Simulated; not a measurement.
Relaxed Au (hcp, Mg type):

```yaml
crystal:
  lattice:
    - [2.83698, 0.00000, 0.00000]
    - [-1.41849, 2.45690, 0.00000]
    - [0.00000, 0.00000, 4.76197]
  atoms:
    - { symbol: Au, position: [0.33333, 0.66667, 0.25000] }
    - { symbol: Au, position: [0.66667, 0.33333, 0.75000] }
```

The atoms are displaced by Q × the pattern below (from a DFPT mode at Γ, largest move 1; Q in Å), at fixed cell. It is one choice among 2 degenerate patterns.

| atom | x | y | z |
|---|---|---|---|
| Au1 | 0.000 | -1.000 | 0.000 |
| Au2 | 0.000 | 1.000 | 0.000 |

All values below come from LDA (plane waves to 420 eV, PAW, scalar-relativistic). k mesh 19×19×10 (Γ-centred), Fermi-Dirac smearing 0.05 eV. Energies are smeared free energies. Stress and pressure are positive under compression. With partly filled bands, energies and forces of such displacements shift with the k mesh and the smearing. Au was relaxed with its symmetry unable to fall. Spin-orbit coupling is left out, though Au is heavy. The relaxation of Au began in Cmcm and ended in this group. This is one of several known forms of Au; the measured ambient cells at hand have space group No. 225. The zero of ΔE is the undisplaced structure.

| Q (Å) | ΔE (meV/cell) | P (GPa) | −dE/dQ from forces (eV/Å) |
|---|---|---|---|
| -0.100 | 16.1 | 0.4 | 0.371 |
| -0.083 | 10.6 | 0.3 | 0.287 |
| -0.067 | 6.5 | 0.2 | 0.213 |
| -0.050 | 3.5 | 0.1 | 0.148 |
| -0.033 | 1.5 | 0.0 | 0.092 |
| -0.017 | 0.4 | 0.0 | 0.043 |
| 0.000 | 0.0 | 0.0 | 0.000 |
| 0.017 | 0.3 | 0.0 | -0.037 |
| 0.033 | 1.2 | 0.0 | -0.067 |
| 0.050 | 2.5 | 0.1 | -0.090 |
| 0.067 | 4.2 | 0.1 | -0.106 |
| 0.083 | 6.0 | 0.2 | -0.116 |
| 0.100 | 8.0 | 0.3 | -0.120 |

Derived quantities:

```
Quantity                                                                                                             Result
-----------------------------------------------------------  --------------------------------------------------------------
Energy at Q = 0.100 Å                                                                                          8.0 meV/cell
Space group of the distorted cell                                                      Cmcm (No. 63), lowered from P6_3/mmc
Symmetry of the curve                                                   not even: the negative side lies higher at ±0.100 Å
Shape of the curve                                           a single well with its minimum at or next to zero displacement
Harmonic wavenumber from the curvature (finite differences)                                                         41 cm⁻¹
Wavenumber by perturbation theory (DFPT, on another k mesh)                                                         39 cm⁻¹
```

(A displaced cell: forces are minus the slopes of the energy, force constants its curvatures, and phonons follow from these.)
